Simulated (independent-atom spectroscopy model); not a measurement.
**Ion backscattering of Al₂GaN₃**

Material: Al₂GaN₃, density 4.27 g/cm³ (from a DFT-relaxed cell). Simulated ion backscattering from a thin film (Rutherford cross sections with L'Ecuyer screening, mean atomic weights, no energy loss or resonances); ideal resolution, and atoms about as light as the ion give no peak.

Conditions: 1 MeV ⁴He ions, scattering angle 165°.

```
energy (keV)  assignment  relative intensity  kinematic factor  cross section (b/sr)
         315           N                13.2            0.3147                 0.223
         556          Al                34.1            0.5556                 0.866
         798          Ga               100.0            0.7977                  5.07
```

Q: How do the shares of the listed intensity compare with the atomic fractions?

A: Ga: 67.9 % of the intensity, 16.7 % of the atoms; Al: 23.2 % of the intensity, 33.3 % of the atoms; N: 8.9 % of the intensity, 50.0 % of the atoms. The Rutherford cross section grows roughly as Z².
